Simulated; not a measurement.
# CmCl3 (ReO3-type structure)

Computed with an electronic-structure code (plane waves, PAW, 420 eV cutoff): PBE, scalar-relativistic, collinear spin, Γ-centred 4×4×2 mesh, 0.05 eV Gaussian smearing. The datasets are the program's generated set soft_2.

```xyz
8
Lattice="5.4223 0.0000 5.4223 0.0000 5.4223 5.4223 0.0000 0.0000 10.8445" Properties=species:S:1:pos:R:3 pbc="T T T"
Cm    0.0000    0.0000    0.0000
Cl    2.7111    0.0000   10.8445
Cl    0.0000    0.0000    2.7111
Cl    0.0000    2.7111   10.8445
Cm    0.0000    0.0000    5.4223
Cl    2.7111    0.0000    5.4223
Cl    0.0000    0.0000    8.1334
Cl    0.0000    2.7111    5.4223
```

The start was a prototype's sites filled with these elements. The Crystallography Open Database lists the compound in space group P63/m, so this is a trial structure. The ideal cubic cell shuts out tilts of the octahedra, which such structures often take.

Magnetic state: antiferromagnetic, site spin moments Cm 6.59, -6.59 μB.

The run above is the reference. The same cell was run again with other input settings; several of them aren't fit for production, so the rows show the settings' effect and aren't properties of the material.

```tsv
keys changed	outcome	ΔE (meV/atom)	P (GPa)	gap on the mesh (eV)	cell moment (μB)	largest force component (eV/Å)	SCF iterations	rough core-seconds	new warnings
none (reference)	converged	0.0	0.0	3.05	0.00	0.000	–	–	–
hamiltonian.pseudopotentials: {"kind": "nc", "accuracy": "standard"}	converged	–	-8.4	0.08	0.00	0.000	15	22	cutoff below recommended
hamiltonian.xc: "pbe" → "lda"	converged	–	-2.8	2.80	0.00	0.000	12	23	–
accuracy: "low"; basis.ecutwfc: 420 → "350 eV"	converged	5.5	0.0	3.04	0.00	0.000	11	11	cutoff below recommended
scf.initial_density.chi_scale: 0.3; hamiltonian.hubbard: {"sites": [{"species": "Cm", "l": "f", "u_eff": 8.0}], "double_counting": "fll"}	converged	–	0.8	4.45	0.00	0.000	12	30	other magnetic order
basis.ecutwfc: 420 → "22.0 Ry"; scf.occupations.width: 0.05 → null; scf.occupations.method: "gaussian" → "tetrahedron"	converged	86.3	0.0	2.99	0.00	0.000	14	10	band table not solved further; cutoff below recommended; tetrahedron derivatives may miss energy slope
scf.occupations.method: "gaussian" → "methfessel_paxton"; scf.occupations.width: 0.05 → 0.01; scf.n_extra_bands: 32; scf.initial_density.chi_scale: 0.1	converged	0.0	0.0	3.05	0.00	0.000	12	28	–
scf.convergence.dr2_threshold: 1e-08; scf.algorithm: "density_mixing"	converged	0.0	0.0	3.05	0.00	0.000	12	22	stress scf threshold loose
```

ΔE is the energy with the smearing extrapolated to zero. It is left out where the change alters the Hamiltonian or the spin treatment. The varied runs start from atomic densities (corrected by the program's trained start where that serves), with the default search for lower states unless a row changes it, while the reference went on from a saved state, so a magnet may end in another state whatever the setting.

(1) What happens with these changes: scf.occupations.method: "gaussian" → "fermi_dirac"; scf.occupations.width: 0.05 → 0.15; hamiltonian.hubbard: {"sites": [{"species": "Cm", "l": "f", "u_eff": 6.0}], "double_counting": "fll"}?

Answer:

(1) outcome converged, P (GPa) 0.7, gap on the mesh (eV) 4.48, cell moment (μB) 0.00, largest force component (eV/Å) 0.000, SCF iterations 10, rough core-seconds 27.

Other pseudopotential files need their own cutoff; where it is too low, pressure and moments show the cutoff and not the files.

1 further run (cut off, refused for memory, with changed atoms or starts, or in doubt) is left out.

Of the reference: Semilocal functionals without a U place occupied f levels too high and empty ones too low, so gaps that touch them come out too small. Scalar-relativistic only: spin–orbit splittings of the heavy atoms' levels are missing. The run wasn't fully tested for a lower electronic state. The program warned that the potential is rough where the density is thin (voids or gaps), so long spacings are poorly fixed. Site moments are of spin, integrated over atomic spheres.

Hardware used for the timed runs behind this: 2 threads of Arm Neoverse V2. The hosts were shared with other jobs. The program was a development build.
